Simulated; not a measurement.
Relaxed-ion elastic tensor of CsEuCl3 (cubic perovskite, Pm-3m) in GPa (Voigt order), r²SCAN in a plane-wave PAW code; density 3.64 g/cm³, 35.70 Å³ per atom.

```tsv
	1	2	3	4	5	6
1	58.2	6.5	6.5	0.0	0.0	0.0
2	6.5	58.2	6.5	0.0	0.0	0.0
3	6.5	6.5	58.2	0.0	0.0	0.0
4	0.0	0.0	0.0	7.0	0.0	0.0
5	0.0	0.0	0.0	0.0	7.0	0.0
6	0.0	0.0	0.0	0.0	0.0	7.0
```

Is the crystal mechanically stable?

Yes: the smallest eigenvalue of C is 7.0 GPa.

Work out the Voigt, Reuss and Hill averages.

K_V = 23.7, K_R = 23.7, K_H = 23.7; G_V = 14.5, G_R = 9.8, G_H = 12.2 GPa.

Give Young's modulus, Poisson's ratio, Pugh's ratio and the universal anisotropy index.

E = 9KG/(3K + G) = 31.2 GPa; ν = 0.28; K/G = 1.95 (ductile by the Pugh limit of 1.75); A_U = 5G_V/G_R + K_V/K_R − 6 = 2.38.

Estimate the sound speeds and the Debye temperature.

v_l = √((K + 4G/3)/ρ) = 3310 m/s, v_t = √(G/ρ) = 1830 m/s, mean 2040 m/s; Θ = (h/k)(3n/4πV)^(1/3) v_m = 184 K.

Give the Zener ratio and Young's modulus along [100], [110] and [111].

A = 2C44/(C11 − C12) = 0.27; 1/E = S11 − 2(S11 − S12 − S44/2)Γ with Γ = 0, 1/4, 1/3 gives 56.9, 22.8, 19.0 GPa.

Solve the Christoffel equation for the three sound speeds along [100], [110], [111].

Eigenvalues of C_ijkl n_j n_l equal ρv². In km/s, slowest first: [100] 1.38, 1.38, 4.00; [110] 1.38, 2.67, 3.29; [111] 2.32, 2.32, 3.01.

The workflow started from a Materials Project entry (that database holds measured and hypothetical structures alike); the Crystallography Open Database copy checked does not list it. Its standing as an ambient phase is unchecked. The r²SCAN relaxation kept the symmetry of its start; its stability against distortions is not shown here. The final state is ferromagnetic, chosen from 3 collinear starts compared on coarse meshes (ties went to the first, and starts can fall back to one state), not a proven ground state. The 4f shell is in the valence, and the state reached may lie above the lowest one. Other orbital occupations within this spin state were not tried. No Hubbard U is applied. Scalar-relativistic: spin–orbit coupling is off unless named, which matters more the heavier the elements.

Potentials: the later of the program's two PAW sets.
